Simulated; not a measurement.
Polymorphs of Hg, each relaxed with plane-wave PAW LDA:

A: P6/mmm, a = 5.130 Å, b = 5.130 Å, c = 2.990 Å, α = 90.00°, β = 90.00°, γ = 120.00°

B: simple rhombohedral (R-3m), a = b = 3.487 Å, c = 6.458 Å, α = β = 90.00°, γ = 120.00°

C: body-centred tetragonal (I4/mmm), a = 3.7904 Å, b = 3.7904 Å, c = 3.1096 Å, α = 90.00°, β = 90.00°, γ = 90.00°

D: P-1, a = 2.9772 Å, b = 4.2468 Å, c = 6.2282 Å, α = 70.83°, β = 89.80°, γ = 70.01°

Q: Rank these by energy per atom at 0 K (lowest first), as LDA gives it.

A: D (+0 meV/atom), B (+4 meV/atom), C (+27 meV/atom), A (+32 meV/atom)

Not the usual ambient phase: A; C; D. Gas or liquid at ambient conditions: A; B; C; D. All cells were relaxed under the symmetry of their starts (and spin orders); stability against distortions was not tested throughout. Spin–orbit coupling is left out wherever it is not named.

Energies hold the estimated change up to a 700 eV cutoff; steps of a few meV lie near the error of the meshes.

Potentials: the later of the program's two PAW sets.
